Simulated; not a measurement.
AlGaAs$_{2}$ in space group P-4m2 (No. 115; Ga on 1a, As on 2g, Al on 1c), plane-wave PAW PBEsol. The conduction-band minimum lies at Γ, with 1 equivalent valley. Second derivatives d²E/dk² of the lowest band at one valley (eV·Å²), along Cartesian directions:

```csv
direction,d²E/dk²
[100],110.0
[010],110.0
[001],71.17
[110],110.3
[101],90.50
[011],90.50
```

Question: Find the principal effective masses, the density-of-states mass and the conductivity mass.

Answer: Off-diagonal terms follow from H_xy = H[110] − (H_xx + H_yy)/2, and m*/mₑ = 7.620 eV·Å² over each eigenvalue: 0.069, 0.069, 0.11. One valley's DOS mass (m₁m₂m₃)^(1/3) = 0.080, conductivity mass 3/(Σ 1/mᵢ) = 0.079 mₑ.

Question: What effective density of states Nc follows at 300 K for parabolic valleys?

Answer: Nc = 2.509e19 × 1 × (0.080)^(3/2) ≈ 5.7e17 cm⁻³.

Question: With the computed static dielectric constant 13.5 (mean of the diagonal), estimate a hydrogenic donor's binding energy and radius.

Answer: E = 13.606 eV × 0.079/13.5² ≈ 5.9 meV; a = 0.529 Å × ε/m* ≈ 90 Å. Semilocal masses tend to be too small when the gap is underestimated.

The start of the workflow was typed in or built on a structure type; neither database checked (COD, Materials Project) lists it. Its standing as an ambient phase is unchecked. Symmetry was held in the PBEsol relaxation; whether a distortion lowers the energy is not shown. Spin–orbit coupling is left out wherever it is not named.

Potentials: the earlier of the program's two PAW sets. The files were generated under PBE; for other functionals the program regenerates the frozen cores, and for LDA and PBEsol the local potential too.
